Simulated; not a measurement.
The slice is one period of a {100} plane through atoms; its size isn't given.

Calculation: LDA (plane waves to 420 eV, PAW, scalar-relativistic). These are valence fields of a PAW run, semicore shells included where kept as valence: close to a nucleus they are smooth pseudo fields.

```
|9999999977554422111100111122445577999999|
|9999998877553322111100111122335577889999|
|9999887766443322110000001122334466778899|
|7777776644332211110000001111223344667777|
|6655554433222211000000000011222233445555|
|4444333322221111000000000011112222333344|
|2222222211111100000000000000111111222222|
|1111111111000000000000000000000011111111|
|1111110000000000000000000000000000001111|
|1100000000000000000000000000000000000000|
|1111110000000000000000000000000000001111|
|1111111111000000000000000000000011111111|
|2222222211111100000000000000111111222222|
|4444333322221111000000000011112222333344|
|6655554433222211000000000011222233445555|
|7777776644332211110000001111223344667777|
|9999887766443322110000001122334466778899|
|9999998877553322111100111122335577889999|
|9999999977554422111100111122445577999999|
|9999999977664422111111111122446677999999|
```
Scale: ten equal steps from -0.79 (start of '0') to 0.96 (end of '9'), in the order '0123456789'. Values: log₁₀ of the valence density in e/Å³. The map has 20 points along u (two characters each, u = 0 at the left) and 20 along v (v = 0 in the bottom row). The scale is logarithmic, as a density can span decades between atoms and voids.

```
|xxxxxx@@%%++::..::------::..::++%%@@xxxx|
|xxxxxx@@##==::::::------::::::==##@@xxxx|
|xx@@@@%%**--::::----------::::--**%%@@@@|
|%%%%##**==----------------------==**##%%|
|++++==--------====------====--------==++|
|::::::::----====----------====----::::::|
|....::::--====----::::::----====--::::..|
|::::::----==----::..  ..::----==----::::|
|::------------::..      ..::------------|
|--------------::          ::------------|
|::------------::..      ..::------------|
|::::::----==----::..  ..::----==----::::|
|....::::--====----::::::----====--::::..|
|::::::::----====----------====----::::::|
|++++==--------====------====--------==++|
|%%%%##**==----------------------==**##%%|
|xx@@@@%%**--::::----------::::--**%%@@@@|
|xxxxxx@@##==::::::------::::::==##@@xxxx|
|xxxxxx@@%%++::..::------::..::++%%@@xxxx|
|xxxxxxxx%%++::..::::--::::..::++%%xxxxxx|
```
Scale: ten equal steps from 0.18 (start of ' ') to 0.67 (end of '@'), in the order ' .:-=+*#%@'. Values: electron localisation function (ELF). The map has 20 points along u (two characters each, u = 0 at the left) and 20 along v (v = 0 in the bottom row). Points within 0.5 Å of a nucleus are blanked (x), as the pseudised field means little there.

Question: Which relaxed crystal do these maps come from?
(A) ZrIr (CsCl type)
(B) RuSi (CsCl type)
(C) AlOs (CsCl type)

Answer: A, ZrIr (CsCl type). Atoms on the slice: Ir at (0.00, 0.00)

AlOs is run without spin polarisation. All were relaxed with their symmetry unable to fall. RuSi is run without spin polarisation. Spin-orbit coupling is left out. This structure of AlOs comes from the Materials Project and wasn't matched to a measured cell, so whether it has been observed is unchecked. This structure of RuSi comes from the Materials Project and wasn't matched to a measured cell, so whether it has been observed is unchecked; the measured ambient cells at hand have space group No. 198. ZrIr is run without spin polarisation.
